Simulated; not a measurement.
The slice is one period of a {100} plane through atoms; its size isn't given.

These are r2SCAN (plane waves to 500 eV, PAW, scalar-relativistic) values and carry that method's errors. These are valence fields of a PAW run, semicore shells included where kept as valence: close to a nucleus they are smooth pseudo fields.

```
|@@@%#*+-:..           ..:-+*#%@@|
|@@@%#*=-:.             .:-=*#%@@|
|%%%#*+=-:.             .:-=+*#%%|
|###*+=-:.               .:-=+*##|
|***+=-:..               ..:-=+**|
|++==-::.       ...       .::-==+|
|=---:..      .......      ..:---|
|::::..     ..:::::::..     ..:::|
|....      ..:---=---:..      ...|
|..       .::-==+++==-::.       .|
|        ..:-=+*****+=-:..       |
|        .:-=+*#####*+=-:.       |
|       .:-=+*#%%%%%#*+=-:.      |
|       .:-=*#%@@@@@%#*=-:.      |
|      ..:-+*#%@@@@@%#*+-:..     |
|      ..:=+*#%@@@@@%#*+=:..     |
|      ..:-+*#%@@@@@%#*+-:..     |
|       .:-=*#%@@@@@%#*=-:.      |
|       .:-=+*#%%%%%#*+=-:.      |
|        .:-=+*#####*+=-:.       |
|        ..:-=+*****+=-:..       |
|..       .::-==+++==-::.       .|
|....      ..:---=---:..      ...|
|::::..     ..:::::::..     ..:::|
|=---:..      .......      ..:---|
|++==-::.       ...       .::-==+|
|***+=-:..               ..:-=+**|
|###*+=-:.               .:-=+*##|
|%%%#*+=-:.             .:-=+*#%%|
|@@@%#*=-:.             .:-=*#%@@|
|@@@%#*+-:..           ..:-+*#%@@|
|@@@%#*+=:..           ..:=+*#%@@|
```
Scale: ten equal steps from -0.85 (start of ' ') to 0.88 (end of '@'), in the order ' .:-=+*#%@'. Values: log₁₀ of the valence density in e/Å³. The map has 32 points along u (one character each, u = 0 at the left) and 32 along v (v = 0 in the bottom row). The scale is logarithmic, as a density can span decades between atoms and voids.

```
|xxxxx@@%*-:...........:-*%@@xxxx|
|xxxx@@@%+-.  .......  .-+%@@@xxx|
|xxx@@@%#=:.   .....   .:=#%@@@xx|
|xx@@@@#+-.     ...     .-+#@@@@x|
|@@@@@%*-.      ....     .-*%@@@@|
|@@@%#*=:     ..:::..     :=*#%@@|
|%%%#+-:     .:-----:.     :-+#%%|
|**+=-.     .-=+***+=-.     .-=+*|
|---:.     :-+#%%%%%#+-:     .:--|
|::..     :=*#%@@@@@%#*=:     ..:|
|..      .-*%@@@@@@@@@%*-.     ..|
|..     .-+#@@@@xxx@@@@#+-.     .|
|...   .:=#%@@@xxxxx@@@%#=:.   ..|
|....  .-+%@@@xxxxxxx@@@%+-.  ...|
|......:-*%@@xxxxxxxxx@@%*-:.....|
|:.....:-*%@@xxxxxxxxx@@%*-:.....|
|......:-*%@@xxxxxxxxx@@%*-:.....|
|....  .-+%@@@xxxxxxx@@@%+-.  ...|
|...   .:=#%@@@xxxxx@@@%#=:.   ..|
|..     .-+#@@@@xxx@@@@#+-.     .|
|..      .-*%@@@@@@@@@%*-.     ..|
|::..     :=*#%@@@@@%#*=:     ..:|
|---:.     :-+#%%%%%#+-:     .:--|
|**+=-.     .-=+***+=-.     .-=+*|
|%%%#+-:     .:-----:.     :-+#%%|
|@@@%#*=:     ..:::..     :=*#%@@|
|@@@@@%*-.      ....     .-*%@@@@|
|xx@@@@#+-.     ...     .-+#@@@@x|
|xxx@@@%#=:.   .....   .:=#%@@@xx|
|xxxx@@@%+-.  .......  .-+%@@@xxx|
|xxxxx@@%*-:...........:-*%@@xxxx|
|xxxxx@@%*-:.....:.....:-*%@@xxxx|
```
Scale: ten equal steps from 0.05 (start of ' ') to 0.82 (end of '@'), in the order ' .:-=+*#%@'. Values: electron localisation function (ELF). The map has 32 points along u (one character each, u = 0 at the left) and 32 along v (v = 0 in the bottom row). Points within 0.5 Å of a nucleus are blanked (x), as the pseudised field means little there.

Problem. Which relaxed crystal do these maps come from?
(A) hypothetical YbSi₂ (fluorite)
(B) CeO₂ (fluorite)
(C) hypothetical TeO₂ (fluorite)

Solution. C, hypothetical TeO₂ (fluorite). Atoms on the slice: O at (0.00, 0.00); O at (0.50, 0.50)

All were relaxed with their symmetry unable to fall. CeO2 is run without spin polarisation. Spin-orbit coupling is left out. TeO2 was placed on the fluorite prototype; in this space group it isn't among the measured cells at hand, so it is a hypothetical phase, unless it forms under other conditions; the measured ambient cells at hand have space group No. 19 or 61 or 92. YbSi2 is run without spin polarisation. YbSi2 was placed on the fluorite prototype; in this space group it isn't among the measured cells at hand, so it is a hypothetical phase, unless it forms under other conditions. The f-shell state is unchecked: a lower one may exist. (This holds for the magnetic or f-shell members.)
